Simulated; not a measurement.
A starting guess for Cd:

```
CELL_PARAMETERS angstrom
      2.98000     0.00000     0.00000
     -1.49000     2.58076     0.00000
      0.00000     0.00000     5.62028
ATOMIC_POSITIONS crystal
  Cd 0.33333 0.66667 0.75000
  Cd 0.66667 0.33333 0.25000
```

Task: What pressure does r²SCAN+D4 in a plane-wave PAW code find here?

Result: -0.6 GPa.

Task: Cell and atoms are relaxed under the start's symmetry. What changes?

Result: The volume shrinks by 1.2 % and the energy changes by -1 meV/atom; space group P6_3/mmc. Structure at the end of this first relaxation, on a coarse k-mesh:
```
CELL_PARAMETERS angstrom
      2.97549     0.00000     0.00000
     -1.48775     2.57685     0.00000
      0.00000     0.00000     5.56863
ATOMIC_POSITIONS crystal
  Cd 0.33333 0.66667 0.75000
  Cd 0.66667 0.33333 0.25000
```

Symmetry was held in the r²SCAN+D4 relaxation. The pairwise dispersion correction was not fitted to metals.

Potentials: the earlier of the program's two PAW sets. The files were generated under PBE; for other functionals the program regenerates the frozen cores, and for LDA and PBEsol the local potential too.
